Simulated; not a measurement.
A run. Input:

Input:
```yaml
crystal:
  lattice:
    - [5.4791090133, 0.0, 0.0]
    - [0.0, 3.7812727107, 0.0]
    - [-1.2847501556, 0.0, 9.6637537353]
  atoms:
    - { symbol: Zr, position: [0.2856368589, 0.25, 0.6525917044] }
    - { symbol: Zr, position: [0.7143631411, 0.75, 0.3474082956] }
    - { symbol: Se, position: [0.1132188652, 0.75, 0.8227194834] }
    - { symbol: Se, position: [0.8867811348, 0.25, 0.1772805166] }
    - { symbol: Se, position: [0.5405570824, 0.75, 0.8204264461] }
    - { symbol: Se, position: [0.4594429176, 0.25, 0.1795735539] }
    - { symbol: Se, position: [0.2374836029, 0.75, 0.4475440228] }
    - { symbol: Se, position: [0.7625163971, 0.25, 0.5524559772] }
kpoints:
  mp_grid: { grid: [5, 7, 3] }
  band_path:
    path:
      - [[0.0, 0.0, 0.0], [0.0, 0.5, 0.0], [0.0, 0.5, 0.5], [0.0, 0.0, 0.5], [0.0, 0.0, 0.0], [-0.5, 0.0, 0.5], [-0.5, 0.5, 0.5], [0.0, 0.5, 0.0], [-0.5, 0.5, 0.0], [-0.5, 0.0, 0.0], [0.0, 0.0, 0.0]]  # Γ-Z-D-B-Γ-A-E-Z-C_2-Y_2-Γ
      - [VBM, CBM]
    npoints: 11
hamiltonian:
  xc: r2scan
  pseudopotentials: { kind: paw }
scf:
  n_extra_bands: 16
  convergence: { dr2_threshold: 0.0000000001 }
  occupations: { method: fixed }
checkpoint: { write: static.run }
output:
  forces: true
  stress: true
  eigenvalues: true
  cutoff_correction: 700 eV
  dos:
    e_range: [-15.0, 12.0]
    de: 0.05
    nscf_kmesh: { grid: [8, 11, 5] }
    projected: { site_lists: { cell: [Se, Zr] } }
```

Output (shortened):

```
Pseudopotential: Zr, paw, valence charge 12
Pseudopotential: Se, paw, valence charge 16
Functional definition: r2SCAN
Crystal: 8 atoms, lattice volume = 200.214 Å³
Basis set: ecut = 500 eV, 5055 PW (Γ), exchange–correlation on 160×120×288 points (64 copies of the dense FFT grid, shifted against one another)
Bands: 76, of which v1, the nominal top of the filled ones, is band 60 counted from 1 (59 counted from 0)
Symmetry: 4 space group operations
Space group: P21/m (ITA 11), of the structure as read, at distance tolerance 5.9e-5 Å
k-points: 32 of 105
SCF iter   1: F=—  HF=-41268.630028 eV  |F-HF|=—  |Δ(HF+E_count)|=         —  Δρ=9.34e-3  dr2=3.80e-1  dr2_τ=4.89e-2  ethr=1.77e-3  ⟨swp⟩=4.3  Hψ=7593  notcnv=0  defer=405
preconditioner: auto → Resta (q_TF=auto, 2.505 Å⁻¹)
SCF iter   2: F=—  HF=-41268.691925 eV  |F-HF|=—  |Δ(HF+E_count)|=   6.19e-2  Δρ=3.51e-3  dr2=2.05e-2  dr2_τ=9.18e-3  ethr=3.16e-4  ⟨swp⟩=2.4  Hψ=3685  notcnv=0  defer=441
SCF iter   3: F=—  HF=-41268.699123 eV  |F-HF|=—  |Δ(HF+E_count)|=   7.20e-3  Δρ=1.94e-3  dr2=4.67e-3  dr2_τ=2.19e-4  ethr=1.71e-5  ⟨swp⟩=2.0  Hψ=3997  notcnv=0  defer=448
SCF iter   4: F=—  HF=-41268.701932 eV  |F-HF|=—  |Δ(HF+E_count)|=   2.81e-3  Δρ=4.45e-4  dr2=2.59e-4  dr2_τ=2.12e-5  ethr=3.89e-6  ⟨swp⟩=2.0  Hψ=3109  notcnv=0  defer=448
SCF iter   5: F=—  HF=-41268.702123 eV  |F-HF|=—  |Δ(HF+E_count)|=   1.91e-4  Δρ=9.12e-5  dr2=1.78e-5  dr2_τ=7.86e-7  ethr=2.15e-7  ⟨swp⟩=2.0  Hψ=4072  notcnv=0  defer=448
SCF iter   6: F=—  HF=-41268.702129 eV  |F-HF|=—  |Δ(HF+E_count)|=   6.12e-6  Δρ=3.62e-5  dr2=2.36e-6  dr2_τ=1.34e-7  ethr=1.48e-8  ⟨swp⟩=2.0  Hψ=4008  notcnv=0  defer=280
SCF iter   7: F=—  HF=-41268.702219 eV  |F-HF|=—  |Δ(HF+E_count)|=   8.96e-5  Δρ=1.22e-5  dr2=3.35e-7  dr2_τ=1.53e-8  ethr=1.97e-9  ⟨swp⟩=2.0  Hψ=3570  notcnv=0  defer=280
SCF iter   8: F=—  HF=-41268.702219 eV  |F-HF|=—  |Δ(HF+E_count)|=   1.25e-7  Δρ=3.80e-6  dr2=3.18e-8  dr2_τ=1.16e-9  ethr=2.79e-10  ⟨swp⟩=2.0  Hψ=4016  notcnv=0  defer=280
SCF iter  11: F=-41268.702219 eV  HF=-41268.702219 eV  |F-HF|=0.00e0  |Δ(HF+E_count)|=  1.46e-10  Δρ=6.18e-8  dr2=1.77e-11  dr2_τ=3.52e-13  ethr=1.00e-12  ⟨swp⟩=11.1  Hψ=11075  notcnv=0
SCF 1 converged in 11 iterations: F = -41268.702219 eV  dr2 = 1.77e-11
NSCF: frozen V_eff on 80 k-points
NSCF: frozen V_eff on 80 k-points
NSCF: frozen V_eff on 80 k-points
NSCF: frozen V_eff on 80 k-points
NSCF: frozen V_eff on 52 k-points
NSCF: frozen V_eff on 21 k-points
NSCF: frozen V_eff on 27 k-points
NSCF: frozen V_eff on 19 k-points
NSCF: frozen V_eff on 20 k-points
NSCF: frozen V_eff on 5 k-points
NSCF: frozen V_eff on 13 k-points
NSCF: frozen V_eff on 5 k-points
NSCF: frozen V_eff on 13 k-points
NSCF: frozen V_eff on 13 k-points
NSCF: frozen V_eff on 5 k-points
NSCF: frozen V_eff on 4 k-points
NSCF: frozen V_eff on 123 k-points
NSCF: frozen V_eff on 126 k-points
SCF converged after 11 iterations
Free energy (F): -41268.702219 eV
Harris-Foulkes:  -41268.702219 eV  (|F-HF|=0.00e0)
Internal energy: -41268.702219 eV  (E = F + TS)
E sigma→0 (E₀):  -41268.702219 eV
Estimated correction to a cutoff of 700 eV: -0.008151 eV
Fermi energy:    8.505250 eV
--- Per-component energies (eV) ---
  E_band       = -2643.557071
  E_kinetic    = 1376.610136
  E_local      = -17196.024981  (includes V_loc(G=0)·N_el)
  E_nonlocal   = -3415.121029
  E_hartree    = 8256.874195
  E_xc         = -903.669748
  E_vxc        = -1059.062056  (∫ρ·V_xc dr)
  E_paw        = -17490.958269  (= ΣΔE_a)
  E_vpaw       = 1080.718025  (= ΣTr[D̂ρ^β])
  E_aug_tail   = -0.001235  (compensation charges beyond the density's cutoff)
  E_vtau       = 55.575529  (kinetic-family band-sum trace: ∫τ·v_τ [+ j·A + Jᵃ·Aᵃ] dr)
  E_ewald      = -11885.493182
  E_core_change = -10.918105  (= ΣΔE_core)
  E_smearing   =  0.000000  (= −TS)
  E_closure    =  0.000000  (closes the sum)
  Σ components = -41268.702219   (vs F -41268.702219, Δ=0.00e0)
  [band-id]    e_kinetic+e_local+e_nonlocal+2·e_hartree+e_vxc+e_vpaw+e_augmentation_tail+e_vtau = -2643.557222   (vs E_band -2643.557071, Δ=-1.50e-4)
--- Forces (eV/Å), atoms counted from 1 ---
  atom   1  Zr     0.00011087     0.00000000     0.00025888
  atom   2  Zr    -0.00011087     0.00000000    -0.00025888
  atom   3  Se     0.00013577     0.00000000    -0.00003632
  atom   4  Se    -0.00013577     0.00000000     0.00003632
  atom   5  Se    -0.00027639     0.00000000    -0.00011474
  atom   6  Se     0.00027639     0.00000000     0.00011474
  atom   7  Se    -0.00001169     0.00000000     0.00022915
  atom   8  Se     0.00001169     0.00000000    -0.00022915
  max |Σ_I F_I| component: 0.0 eV/Å
--- Stress (GPa, compression-positive) ---
       -0.002580       0.000000      -0.000353
        0.000000      -0.002695       0.000000
       -0.000353       0.000000      -0.001528
  P = ⅓ Tr σ = -0.0023 GPa (-0.023 kbar)
--- Band table (eV; the first three rows and the last of 32) ---
  k-point 0: bands = ["-42.2932", "-42.2923", "-40.0281", "-40.0280", "-39.9304", "-39.9304", "-39.9254", "-39.9254", "-39.9174", "-39.9174", "-39.8921", "-39.8921", "-39.8808", "-39.8807", "-39.7138", "-39.7137", "-39.7100", "-39.7099", "-39.7022", …
  k-point 1: bands = ["-42.2932", "-42.2923", "-40.0281", "-40.0280", "-39.9304", "-39.9304", "-39.9254", "-39.9254", "-39.9174", "-39.9174", "-39.8921", "-39.8921", "-39.8808", "-39.8807", "-39.7138", "-39.7137", "-39.7100", "-39.7099", "-39.7022", …
  k-point 2: bands = ["-42.2920", "-42.2913", "-40.0280", "-40.0280", "-39.9304", "-39.9304", "-39.9254", "-39.9254", "-39.9175", "-39.9175", "-39.8921", "-39.8921", "-39.8808", "-39.8807", "-39.7137", "-39.7136", "-39.7098", "-39.7098", "-39.7022", …
  k-point 31: bands = ["-42.2872", "-42.2871", "-40.0245", "-40.0245", "-39.9334", "-39.9334", "-39.9244", "-39.9244", "-39.9170", "-39.9170", "-39.8930", "-39.8930", "-39.8819", "-39.8819", "-39.7132", "-39.7132", "-39.7094", "-39.7094", "-39.7021", …
```

Cost: about 10 core-minutes (a rough figure) on shared cores.

Space group P2_1/m. The first step of the workflow began from a Materials Project structure, measured or hypothetical; the Crystallography Open Database files this formula in space group No. 11, but the cells were not matched. Its standing as an ambient phase is unchecked. The cell was relaxed with r²SCAN under the symmetry of its start; whether a distortion lowers the energy is not shown. No spin polarisation was allowed. A crystal of weakly bound layers computed without a dispersion correction: the cell and the soft elastic constants depend strongly on that. Spin–orbit coupling is left out wherever it is not named.

Potentials: the later of the program's two PAW sets.

The program is a plane-wave DFT code.
